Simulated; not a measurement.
hypothetical YSi (rock salt)

```
CELL_PARAMETERS angstrom
      0.00000     2.91708     2.91708
      2.91708     0.00000     2.91708
      2.91708     2.91708     0.00000
ATOMIC_POSITIONS crystal
  Si 0.00000 0.00000 0.00000
  Y  0.50000 0.50000 0.50000
```

The slice is a {100} plane (indices of the conventional cell) through the point (0.000, 0.000, 0.000) (fractional), spanned by u = [100] and v = [0 1 -1] in vectors of this cell: u (4.13 Å) and v (4.13 Å, at 90° to u). It covers one period; positions are fractions (u, v).

Level of theory: r2SCAN (plane waves to 500 eV, PAW, scalar-relativistic). k mesh 14×14×14. These are valence fields of a PAW run, semicore shells included where kept as valence: close to a nucleus they are smooth pseudo fields. YSi is run without spin polarisation. YSi was placed on the rocksalt prototype; in this space group it isn't among the measured cells at hand, so it is a hypothetical phase, unless it forms under other conditions. YSi was relaxed with its symmetry unable to fall.

Three fields on this plane, each scaled to ten steps between its own extremes (0 low, 9 high; the total valence density on a logarithmic scale, the potential cut 8 eV below its top; x marks points blanked near nuclei; v = 0 in the bottom row):

Map A
```
|xxxxxx9986422246899xxxxx|
|xxxxxx9975311135799xxxxx|
|xxxxx998631000136899xxxx|
|xxxxx986310000013689xxxx|
|xxx9986310000000136899xx|
|999986321234443212368999|
|9998632136xxxxx631236899|
|88763113xxxxxxxxx3113678|
|76531026xxxxxxxxx6201356|
|4431003xxxxxxxxxxx300134|
|3210004xxxxxxxxxxx400012|
|2210004xxxxxxxxxxx400012|
|3210004xxxxxxxxxxx400012|
|4431003xxxxxxxxxxx300134|
|76531026xxxxxxxxx6201356|
|88763113xxxxxxxxx3113678|
|9998632136xxxxx631236899|
|999986321234443212368999|
|xxx9986310000000136899xx|
|xxxxx986310000013689xxxx|
|xxxxx998631000136899xxxx|
|xxxxxx9975311135799xxxxx|
|xxxxxx9986422246899xxxxx|
|xxxxxx9987432347899xxxxx|
```

Map B
```
|xxxxxx0589999999850xxxxx|
|xxxxxx1578888888751xxxxx|
|xxxxx035777666777530xxxx|
|xxxxx145554333455541xxxx|
|xxx0134432000002344310xx|
|001344420000000002444310|
|5555542000xxxxx000245555|
|88775300xxxxxxxxx0035778|
|99875200xxxxxxxxx0025789|
|9987400xxxxxxxxxxx004789|
|9986300xxxxxxxxxxx003689|
|9986300xxxxxxxxxxx003689|
|9986300xxxxxxxxxxx003689|
|9987400xxxxxxxxxxx004789|
|99875200xxxxxxxxx0025789|
|88775300xxxxxxxxx0035778|
|5555542000xxxxx000245555|
|001344420000000002444310|
|xxx0134432000002344310xx|
|xxxxx145554333455541xxxx|
|xxxxx035777666777530xxxx|
|xxxxxx1578888888751xxxxx|
|xxxxxx0589999999850xxxxx|
|xxxxxx0589999999850xxxxx|
```

Map C
```
|xxxxxx6532100012356xxxxx|
|xxxxxx6532100012356xxxxx|
|xxxxx765321000123567xxxx|
|xxxxx654322111223456xxxx|
|xxx7665444444444445667xx|
|666655555678887655555666|
|5555445679xxxxx976544555|
|43333457xxxxxxxxx7543333|
|22222469xxxxxxxxx9642222|
|1111247xxxxxxxxxxx742111|
|0000148xxxxxxxxxxx841000|
|0000148xxxxxxxxxxx841000|
|0000148xxxxxxxxxxx841000|
|1111247xxxxxxxxxxx742111|
|22222469xxxxxxxxx9642222|
|43333457xxxxxxxxx7543333|
|5555445679xxxxx976544555|
|666655555678887655555666|
|xxx7665444444444445667xx|
|xxxxx654322111223456xxxx|
|xxxxx765321000123567xxxx|
|xxxxxx6532100012356xxxxx|
|xxxxxx6532100012356xxxxx|
|xxxxxx6542100012456xxxxx|
```

**Question.** Assign the maps to these fields: electron localisation function (ELF); valence electron density; electrostatic potential energy of an electron, from the cell's mean.

**Answer.** A is the electron localisation function (ELF); B is the electrostatic potential energy of an electron, from the cell's mean; C is the valence electron density.
